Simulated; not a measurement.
Ga:
```cif
data_Ga4
_chemical_formula_sum 'Ga4'
_space_group_name_H-M_alt 'P 1'
_space_group_IT_number 1
_cell_length_a 4.39239
_cell_length_b 4.39239
_cell_length_c 4.50354
_cell_angle_alpha 90.000
_cell_angle_beta 90.000
_cell_angle_gamma 61.805
loop_
_space_group_symop_operation_xyz
  'x, y, z'
loop_
_atom_site_label
_atom_site_type_symbol
_atom_site_fract_x
_atom_site_fract_y
_atom_site_fract_z
_atom_site_occupancy
Ga1 Ga 0.99130 0.33385 0.25000 1
Ga2 Ga 0.00870 0.66615 0.75000 1
Ga3 Ga 0.33385 0.99130 0.75000 1
Ga4 Ga 0.66615 0.00870 0.25000 1
```

Relaxed with LDA.

Problem. Decompose the optical modes at the zone centre into irreducible representations, and say which are infrared and Raman allowed.

Solution. Point group mmm: Γ_opt = 2Ag + Au + 2B1g + B2g + B2u + B3g + B3u. Infrared: B2u, B3u. Raman: Ag, B1g, B2g, B3g.

Problem. Assign frequencies (DFPT, the unnamed program at the LDA level (PAW)).

Solution. B1g 68, Au 74, Ag 91, B2g 92, B1g 163, B3g 188, B3u 197, B2u 221, Ag 249 cm⁻¹.

Subscripts of B labels follow the axes of the standard setting.

Space group Cmcm. The first step of the workflow began from a Materials Project structure, measured or hypothetical; the Crystallography Open Database files this formula in space group No. 63, but the cells were not matched. It is not the phase usual at ambient conditions (space group No. 64). Symmetry was held in the LDA relaxation; of distortions, only those at the zone centre were tested. As this level gives no gap, phonon frequencies hold no LO–TO term and depend on the k-mesh and smearing (Fermi–Dirac, 0.1 eV here).

Potentials: the earlier of the program's two PAW sets. The files were generated under PBE; for other functionals the program regenerates the frozen cores, and for LDA and PBEsol the local potential too.
